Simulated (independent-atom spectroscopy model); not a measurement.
Calculated: angle-resolved photoelectron peak ratio of a uniform film on a substrate, with effective attenuation lengths from TPP-2M inelastic mean free paths (nominal band gaps) corrected for elastic scattering by the single-scattering albedo, Dirac-Hartree-Slater cross sections, magic-angle geometry in the dipole approximation. Angles are from the surface normal. Film GaN (5.67 g/cm³) on Al₂O₃ (3.95 g/cm³), photon energy 9251.7 eV, peaks Ga 2s (film) and Al 1s (substrate).

Attenuation lengths: 9.97 nm for the film peak in the film, 9.68 nm for the substrate peak in the film and 12.7 nm in the substrate.

Question: The model is R = R∞·[1 − exp(−d/(L_f cos θ))]/exp(−d/(L_s cos θ)), with L_f and L_s the lengths of the film and substrate peaks in the film, and R∞ = 1.107 the ratio of the two bulk signals. How thick is the film?

| emission angle (°) | film/substrate ratio |
| --- | --- |
| 0 | 4.06 |
| 10 | 4.18 |
| 20 | 4.60 |
| 30 | 5.46 |
| 40 | 7.20 |
| 45 | 8.73 |
| 50 | 11.1 |
| 55 | 15.3 |

Answer: d = 15 nm. At normal emission 1 − exp(−d/L_f) = 0.778 and exp(−d/L_s) = 0.212, which gives R ≈ 4.06.
